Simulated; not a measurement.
# Is this CdSn5O stable against decomposition?

The calculation used DFT PBE, scalar-relativistic, plane waves, PAW. All cells share a 420 eV cutoff and Γ-centred k meshes spaced about 0.3 Å⁻¹ or finer (0.25 for metals, 2π included). No spin polarisation.

The zero of energy is the elements' standard structures at the same level (O₂ as a molecule); no fitted shifts are applied. The references include grey tin.

These are static total energies at zero pressure. No dispersion correction is applied, so the spacing and binding between layers, chains or molecules are poorly described (SnO P4/nmm).

The competitors are the elements and 11 reference phases of this chemical system (from databases or known types, among them Cd2SnO4, CdO, CdO2, CdSn, CdSn3, CdSnO3, Sn2O, Sn3O), relaxed at the same level; other known phases may be missing.

The candidate was reached from: a cell proposed by chemical analogy.

```
Cd Sn O
1.0
     3.77540    0.00000    0.00000
     0.00000    3.77540    0.00000
     0.00000    0.00000   24.38103
Cd Sn O
2 10 2
Direct
  0.00000 0.50000 0.46555
  0.50000 0.00000 0.53445
  0.50000 0.00000 0.04924
  0.00000 0.50000 0.95076
  0.00000 0.50000 0.15509
  0.50000 0.00000 0.22801
  0.00000 0.50000 0.30377
  0.50000 0.00000 0.39358
  0.50000 0.00000 0.84491
  0.00000 0.50000 0.77199
  0.50000 0.00000 0.69623
  0.00000 0.50000 0.60642
  0.50000 0.50000 0.00000
  0.00000 0.00000 0.00000
```

Q: Where does it stand against these competitors?

A: Not stable. Its formation energy is -0.270 eV/atom. The lowest competing mixture at this composition is this:

```tsv
phase	space group	source	share of atoms	ΔE_f (eV/atom)
Cd	-	element	0.1429	-0.0060
Sn	-	element	0.5714	0.000
SnO	P4/nmm (No. 129)	COD	0.2857	-1.261
```

The lowest database cell of Cd (-0.0060) lies slightly below the reference, hence the non-zero entry.

The mixture lies at -0.361 eV/atom, and the candidate lies 91 meV/atom above it. The candidate matches no cell in the subsets of the Crystallography Open Database and the Materials Project at hand. It is metastable at best. Phonons aren't part of this comparison.
